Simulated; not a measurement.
CuI (zinc blende, F-43m) at seven volumes, the unnamed program at the PBE level (PAW), scaled uniformly. One row is withheld.

```tsv
V (Å³/atom)	P (GPa)	gap on the k-mesh (eV)
25.558	?	?
26.400	2.83	1.27
27.243	1.28	1.18
28.085	-0.01	1.10
28.928	-1.07	1.03
29.770	-1.95	0.96
30.613	-2.68	0.90
```

**Question.** Fit the shown pressures and predict the withheld one.

**Answer.** P = (3/2)B₀(x^(7/2) − x^(5/2))[1 + (3/4)(B′ − 4)(x − 1)] with x = (V₀/V)^(2/3). Least squares on the six rows gives V₀ = 28.080 Å³/atom, B₀ = 39.0 GPa, B′ = 5.28. At V = 25.558, x = 1.0647 and P = 4.71 GPa. The run itself gave 4.69 GPa.

**Question.** Do the same for the gap.

**Answer.** A parabola in y = ln(V/V₀) gives E_g = 1.10 + (-2.6)y + (3)y² eV; at y = -0.0941 that is 1.37 eV. The run gave 1.36 eV.

The cell was relaxed with PBE under the symmetry of its start. The run is not spin-polarised. Scalar-relativistic: spin–orbit coupling is off unless named, which matters more the heavier the elements.

Potentials: the later of the program's two PAW sets.
